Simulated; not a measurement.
NiGe₂ in space group P6/mmm (No. 191; Ni on 1a, Ge on 2d) at seven volumes, PBE in a plane-wave PAW code, shape and atoms relaxed at each. One row is withheld.

| V (Å³/atom) | P (GPa) |
|---|---|
| 14.242 | 10.98 |
| 14.711 | 6.64 |
| 15.181 | 2.99 |
| 15.650 | -0.07 |
| 16.120 | -2.64 |
| 16.589 | ? |
| 17.059 | -6.60 |

### Question
Fit the shown pressures and predict the withheld one.

### Answer
P = (3/2)B₀(x^(7/2) − x^(5/2))[1 + (3/4)(B′ − 4)(x − 1)] with x = (V₀/V)^(2/3). Least squares on the six rows gives V₀ = 15.639 Å³/atom, B₀ = 93.6 GPa, B′ = 4.82. At V = 16.589, x = 0.9614 and P = -4.79 GPa. The run itself gave -4.78 GPa.

The cell is a constructed one: a structure type filled with these elements; neither database checked (COD, Materials Project) lists it. Whether it is the stable phase at ambient conditions was not checked. The PBE relaxation kept the symmetry of its start; whether a distortion lowers the energy is not shown. The workflow began spin-polarised, and Ni has a small moment at some volumes: 0.08 μB at 15.650 Å³/atom, 0.12 μB at 16.589 and 0.16 μB at 17.059. The cell computed holds one magnetic atom, so no antiferromagnetic order was within reach.

Potentials: the later of the program's two PAW sets.
